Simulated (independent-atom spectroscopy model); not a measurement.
Simulated ion backscattering from a thin film (Rutherford cross sections with L'Ecuyer screening, mean atomic weights, no energy loss or resonances); ideal resolution, and atoms about as light as the ion give no peak. Conditions: 1.5 MeV ⁴He ions, scattering angle 150°.

Problem. Every element of the compound shows at least one peak. Which elements are present, and in what ratio?

| energy (keV) | relative intensity |
| --- | --- |
| 127 | 0.59 |
| 923 | 29.2 |
| 939 | 100.0 |

In this model the signal per atom, relative to the largest, is 0.0176 for the peak at 127, 0.877 for the peak at 923, 1.00 for the peak at 939.

Solution. LiPS₃. Assignments: 127 Li, 923 P, 939 S. Intensity over signal per atom gives Li 0.59/0.0176 ≈ 33, P 29.2/0.877 ≈ 33, S 100.0/1.00 ≈ 100, in the ratio 1 : 1 : 3.
